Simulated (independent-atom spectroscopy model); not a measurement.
Simulated: specular X-ray reflectivity by Parratt recursion with Névot-Croce roughness and Henke factors; no beam divergence or background; θ is the grazing angle of incidence, not 2θ. Photon energy 10000 eV (λ = 1.2398 Å).

Q: A film of Hf lies on Si (density 2.33 g/cm³, roughness 0.97 nm). What thickness, density and surface roughness give this curve?

(θ (°), log₁₀ R): (0.070, -0.03), (0.090, -0.04), (0.110, -0.05), (0.130, -0.06), (0.150, -0.07), (0.170, -0.09), (0.190, -0.10), (0.210, -0.12), (0.230, -0.14), (0.250, -0.16), (0.270, -0.20), (0.290, -0.25), (0.310, -0.33), (0.330, -0.48), (0.350, -0.70), (0.370, -0.92), (0.390, -1.15), (0.410, -1.21), (0.430, -1.42), (0.450, -1.67), (0.470, -1.62), (0.490, -1.70), (0.510, -2.03), (0.530, -2.14), (0.550, -2.00), (0.570, -2.10), (0.590, -2.46), (0.610, -2.57), (0.630, -2.38), (0.650, -2.42), (0.670, -2.75), (0.690, -3.03), (0.710, -2.80), (0.730, -2.72), (0.750, -2.94), (0.770, -3.36), (0.790, -3.29), (0.810, -3.08), (0.830, -3.14), (0.850, -3.49), (0.870, -3.79), (0.890, -3.54), (0.910, -3.42), (0.930, -3.59), (0.950, -4.01), (0.970, -4.09), (0.990, -3.83), (1.010, -3.80), (1.030, -4.05), (1.050, -4.47)

A: The curve was made with thickness 35.5 nm, density 11.37 g/cm³ and roughness 0.85 nm. In a fit the fringe spacing fixes the thickness, the fringe contrast, and the critical angle where the film's is the higher one, the density, and the decay at high angle the roughness. Three successive clear minima on this grid, from 0.77° to 0.97°, give λ/(2Δsin θ) ≈ 36 nm without a refraction correction.
